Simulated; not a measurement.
How far is this ScRu₃ from the hull?

Theory: DFT PBE, scalar-relativistic, plane waves, PAW. Settings: cutoff 420 eV, Γ-centred meshes spaced at most about 0.3 Å⁻¹, and about 0.25 Å⁻¹ or finer for metals (2π included), Gaussian smearing. No spin polarisation.

Energies over the elements count from the elements' standard structures at the same level, with no fitted energy shifts.

These are static total energies at zero pressure.

The competitors are the elements and 5 reference phases of this chemical system (from databases or known types: Sc11Ru4, Sc5Ru3, ScRu, ScRu2, ScRu3), relaxed at the same level; other known phases may be missing.

The candidate was reached from: a relaxed cell, shaken at random and relaxed again.

```cif
data_structure
_symmetry_space_group_name_H-M 'R-3:H'
_symmetry_Int_Tables_number 148
_cell_length_a 7.3106
_cell_length_b 7.3106
_cell_length_c 8.0678
_cell_angle_alpha 90.000
_cell_angle_beta 90.000
_cell_angle_gamma 120.000
_cell_volume 373.42
loop_
_atom_site_label
_atom_site_type_symbol
_atom_site_symmetry_multiplicity
_atom_site_Wyckoff_symbol
_atom_site_fract_x
_atom_site_fract_y
_atom_site_fract_z
_atom_site_occupancy
Sc1 Sc 6 c 0.00000 0.00000 0.67589 1
Ru1 Ru 18 f 0.62068 0.69100 0.55780 1
```

Task: Is it stable, and against what?

Result: Not stable. Its formation energy is 0.014 eV/atom. The lowest competing mixture at this composition is this:

```tsv
phase	space group	source	share of atoms	ΔE_f (eV/atom)
Ru	-	element	0.2500	0.000
ScRu2	P6_3/mmc (No. 194)	Materials Project	0.7500	-0.374
```

The mixture lies at -0.280 eV/atom, and the candidate lies 0.29 eV/atom above it. The candidate matches no cell in the subsets of the Crystallography Open Database and the Materials Project at hand. A phase this far over the hull is unlikely to be made.
